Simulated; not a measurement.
**Ca₄IrN₄: do the settings matter for the field gradients?**

This input was run with an electronic-structure code:

```yaml
crystal:
  lattice:
    - [5.9902043214, 0.0, 0.0]
    - [2.0698413154, 5.7939310399, 0.0]
    - [2.5511101545, -0.7230301535, 7.9528550465]
  atoms:
    - { symbol: Ca, position: [0.74259305, 0.78226862, 0.84976213] }
    - { symbol: Ca, position: [0.25740695, 0.21773138, 0.15023787] }
    - { symbol: Ca, position: [0.20287987, 0.72303025, 0.01322614] }
    - { symbol: Ca, position: [0.79712013, 0.27696975, 0.98677386] }
    - { symbol: Ca, position: [0.04968058, 0.73367417, 0.42998904] }
    - { symbol: Ca, position: [0.95031942, 0.26632583, 0.57001096] }
    - { symbol: Ca, position: [0.57518446, 0.21151241, 0.3798585] }
    - { symbol: Ca, position: [0.42481554, 0.78848759, 0.6201415] }
    - { symbol: Ir, position: [0.61292719, 0.70959383, 0.2395992], spin: 1.0 }
    - { symbol: Ir, position: [0.38707281, 0.29040617, 0.7604008], spin: 1.0 }
    - { symbol: "N", position: [0.29496821, 0.98207092, 0.37520908] }
    - { symbol: "N", position: [0.70503179, 0.01792908, 0.62479092] }
    - { symbol: "N", position: [0.74160018, 0.94703665, 0.12028677] }
    - { symbol: "N", position: [0.25839982, 0.05296335, 0.87971323] }
    - { symbol: "N", position: [0.41040672, 0.50917338, 0.21017329] }
    - { symbol: "N", position: [0.58959328, 0.49082662, 0.78982671] }
    - { symbol: "N", position: [0.15869875, 0.53355775, 0.68152235] }
    - { symbol: "N", position: [0.84130125, 0.46644225, 0.31847765] }
magnetization:
  spin_polarized: true
kpoints:
  mp_grid: { grid: [6, 6, 4] }
scf:
  occupations: { method: gaussian, width: 0.3 }
hamiltonian:
  xc: pbe
  pseudopotentials: { kind: paw }
output:
  forces: true
  stress: true
  populations: true
  efg:
    quadrupole_moments_barn: { Ca: -0.0408, Ir: 0.751, "N": 0.02044 }
    contact_densities: true
```

It converged. Of its output the block on the nuclei alone is shown, without the SCF iterations, energies, forces and stress (one atom of each set):

```
--- PAW observables at the nuclei: V_zz in 10²¹ V/m², potentials from the cell's mean, atoms counted from 1 ---
  atom   1  Ca V_zz =    -2.252611   η = 0.2902   by run symmetry: allowed   C_q = +2.2223 MHz
            electrostatic potential = -2218.308575 V   contact ρ = 41254.497806 e/Å³   contact ρ_s (e/Å³): all electrons +0.000001, valence +0.000001
  atom   3  Ca V_zz =    +4.732902   η = 0.7556   by run symmetry: allowed   C_q = -4.6692 MHz
            electrostatic potential = -2217.962968 V   contact ρ = 41254.209413 e/Å³   contact ρ_s (e/Å³): all electrons +0.000001, valence +0.000001
  atom   5  Ca V_zz =    +5.530394   η = 0.8258   by run symmetry: allowed   C_q = -5.4560 MHz
            electrostatic potential = -2218.253955 V   contact ρ = 41254.491374 e/Å³   contact ρ_s (e/Å³): all electrons +0.000003, valence +0.000003
  atom   7  Ca V_zz =    +3.334403   η = 0.8447   by run symmetry: allowed   C_q = -3.2895 MHz
            electrostatic potential = -2218.360964 V   contact ρ = 41254.500195 e/Å³   contact ρ_s (e/Å³): all electrons +0.000001, valence +0.000001
  atom   9  Ir V_zz =   +24.730969   η = 0.9805   by run symmetry: allowed   C_q = +449.0921 MHz
            electrostatic potential = -15777.636221 V   contact ρ = 11166202.633235 e/Å³   contact ρ_s (e/Å³): all electrons +0.000053, valence +0.000037
  atom  11  N  V_zz =    +5.035062   η = 0.6549   by run symmetry: allowed   C_q = +2.4885 MHz
            electrostatic potential = -517.622315 V   contact ρ = 1416.460392 e/Å³   contact ρ_s (e/Å³): all electrons -0.000003, valence -0.000003
  atom  13  N  V_zz =    -4.396311   η = 0.4945   by run symmetry: allowed   C_q = -2.1728 MHz
            electrostatic potential = -517.210817 V   contact ρ = 1416.394850 e/Å³   contact ρ_s (e/Å³): all electrons -0.000001, valence -0.000001
  atom  15  N  V_zz =    +5.032738   η = 0.3920   by run symmetry: allowed   C_q = +2.4874 MHz
            electrostatic potential = -517.677262 V   contact ρ = 1416.127464 e/Å³   contact ρ_s (e/Å³): all electrons -0.000005, valence -0.000006
  atom  17  N  V_zz =    -1.413970   η = 0.4810   by run symmetry: allowed   C_q = -0.6988 MHz
            electrostatic potential = -516.777744 V   contact ρ = 1416.965689 e/Å³   contact ρ_s (e/Å³): all electrons -0.000010, valence -0.000012
```

Task: Can these gradients be trusted, and how do they compare with a run on standard settings?

Result: Not as converged values. Against the standard input the change is `scf.occupations.method`: fermi_dirac → gaussian; `scf.occupations.width`: 0.05 → 0.3. A site carries the number of its first atom; V_zz in 10²¹ V/m².

```json
{"site": "Ca1", "atom": "1", "V_zz standard": "-2.27", "η standard": "0.28", "V_zz here": "-2.25", "η here": "0.29"}
{"site": "Ca3", "atom": "3", "V_zz standard": "4.72", "η standard": "0.76", "V_zz here": "4.73", "η here": "0.76"}
{"site": "Ca5", "atom": "5", "V_zz standard": "5.53", "η standard": "0.83", "V_zz here": "5.53", "η here": "0.83"}
{"site": "Ca7", "atom": "7", "V_zz standard": "3.32", "η standard": "0.87", "V_zz here": "3.33", "η here": "0.84"}
{"site": "Ir", "atom": "9", "V_zz standard": "25.3", "η standard": "0.97", "V_zz here": "24.7", "η here": "0.98"}
{"site": "N11", "atom": "11", "V_zz standard": "5.06", "η standard": "0.66", "V_zz here": "5.04", "η here": "0.65"}
{"site": "N13", "atom": "13", "V_zz standard": "-4.53", "η standard": "0.51", "V_zz here": "-4.40", "η here": "0.49"}
{"site": "N15", "atom": "15", "V_zz standard": "5.14", "η standard": "0.38", "V_zz here": "5.03", "η here": "0.39"}
{"site": "N17", "atom": "17", "V_zz standard": "-1.35", "η standard": "0.47", "V_zz here": "-1.41", "η here": "0.48"}
```

The largest change of V_zz is on Ir, from 25.3 to 24.7. In per cent, |V_zz| changes by -1 to 0 on Ca, -2 on Ir, -3 to 0 on N (all sites that start above 2). SCF iterations: 18 and 15. In the changed run the smearing of 0.30 eV is wide against a gap of 0.0 eV, so its values aren't converged ones.

On the reference run: With no gap above 0.1 eV, as in a metal, the gradients can converge slowly in k. Spin–orbit coupling is left out, which by the program's warning shifts gradients at and beside heavy atoms such as Ir by some per cent, and by up to a factor of two. Semilocal functionals make gaps too small and can close them, so the real compound need not be a metal. The start moments die out, and the run ends without spin.

Of two timed runs behind this (inputs of 18 atoms), the shorter needed 2.2 min of wall time and the longer 2.9 min, on 2 threads of Intel Xeon 6975P-C (Granite Rapids). Launch command: `dft run input.yaml --threads 2 --pin off --max-ram 5120MiB --backend cpu --events-out ev --progress --plain --runs-dir out`. The hosts were shared with other jobs. The program was a development build.
